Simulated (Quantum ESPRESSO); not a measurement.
**Kohn-Sham bands of HgI$_{2}$ (P4₂/nmc)**

```xyz
6
Lattice="4.4604 0.0000 0.0000 0.0000 4.4604 0.0000 0.0000 0.0000 12.8676" Properties=species:S:1:pos:R:3 pbc="T T T"
Hg     0.0000     0.0000     6.4338
Hg     2.2302     2.2302     0.0000
I      2.2302     0.0000     1.7603
I      2.2302     0.0000    -4.6735
I      0.0000     2.2302     4.6735
I      0.0000     2.2302    -1.7603
```

Structure: Materials Project mp-23192, symmetrised, not relaxed again. COD (Crystallography Open Database) has the formula in 4 space groups, this one among them (matched by group alone). Level: PBE, no spin polarisation, no spin-orbit coupling; pw.x of Quantum ESPRESSO at 56 Ry with PseudoDojo potentials, 6×6×4 k-points, Wannier90. Density: 8×8×4 mesh, cold smearing 0.01 Ry. The cell is built of weakly bound layers, chains or molecules. Database cells relaxed without dispersion often hold them too far apart, which can enlarge gaps and weakens couplings between them; spacing and stacking were not compared with the measured crystal. Spin-orbit coupling is left out although heavy elements are present.

Question: List the Kohn-Sham levels between −8 and 4.2 eV relative to the valence-band maximum at the high-symmetry points, as a band run of pw.x on that density gives them (levels within 2 meV counted together).

Answer: 
```tsv
point	k (reciprocal lattice)	levels (eV)
Γ	0.000 0.000 0.000	-6.20 (×2), -6.19 (×2), -6.03, -5.96, -5.93, -5.93, -5.73 (×2), -3.83, -3.46, -1.38 (×2), -1.27, -1.02 (×2), -0.48 (×2), -0.32, 0.00 (×2), 1.18, 2.34, 4.14
X	0.000 0.500 0.000	-6.18 (×2), -6.08 (×2), -5.81 (×2), -5.80 (×2), -5.74 (×2), -4.43 (×2), -2.22 (×2), -1.63 (×2), -0.78 (×2), -0.64 (×2), -0.32 (×2), 2.00 (×2)
M	0.500 0.500 0.000	-5.97 (×2), -5.93 (×2), -5.92 (×2), -5.77 (×2), -5.74 (×2), -4.53 (×2), -2.37 (×2), -1.65 (×2), -1.46 (×2), -1.41 (×2), -1.16 (×2), 2.49 (×2)
Z	0.000 0.000 0.500	-6.20 (×2), -6.20 (×2), -5.99 (×2), -5.93 (×2), -5.73 (×2), -3.66 (×2), -1.27 (×2), -1.21 (×2), -0.85 (×2), -0.27 (×2), -0.13 (×2), 1.82 (×2)
R	0.000 0.500 0.500	-6.18 (×2), -6.08 (×2), -5.81 (×2), -5.80 (×2), -5.74 (×2), -4.42 (×2), -2.38 (×2), -1.15 (×2), -1.02 (×2), -0.78 (×2), -0.32 (×2), 2.07 (×2)
A	0.500 0.500 0.500	-5.97 (×2), -5.93 (×2), -5.92 (×2), -5.75 (×4), -4.53 (×2), -2.38 (×2), -1.56 (×4), -1.30 (×2), -1.29 (×2), 2.52 (×2)
```
